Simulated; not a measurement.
With DFT-r²SCAN with PAW potentials, KYTe$_{2}$ in the trigonal phase (R-3m; K on 3b, Y on 3a, Te on 6c) relaxes to a = 4.493 Å, c = 24.512 Å. K has 6 nearest neighbours from 3.51 Å (octahedral); Y has 6 nearest neighbours from 3.11 Å (octahedral). Against the elements it lies at -1.68 eV/atom, with no fitted shifts.

The Kohn–Sham gap is 1.68 eV (indirect). The valence maximum lies at Γ and the conduction minimum at F (3 equivalent valleys). The screened hybrid HSE06 puts the gap at 2.03 eV. Gap from r²SCAN with spin–orbit coupling: 1.40 eV. The electron mass is 0.27, 0.53, 2.2 mₑ (principal values).

An equation-of-state fit gives a bulk modulus of 302 kbar. Bader charges are K +0.80, Y +1.90, Te -1.35 e.

The first step of the workflow began from a Materials Project structure, measured or hypothetical; the Crystallography Open Database copy checked does not list it. Whether it is the stable phase at ambient conditions was not checked. The cell was relaxed with r²SCAN under the symmetry of its start; its stability against distortions is not shown here. No spin polarisation was allowed. The references are the lowest solids computed at this level, not always the standard phases. Spin–orbit coupling is left out wherever it is not named.

Potentials: the later of the program's two PAW sets.
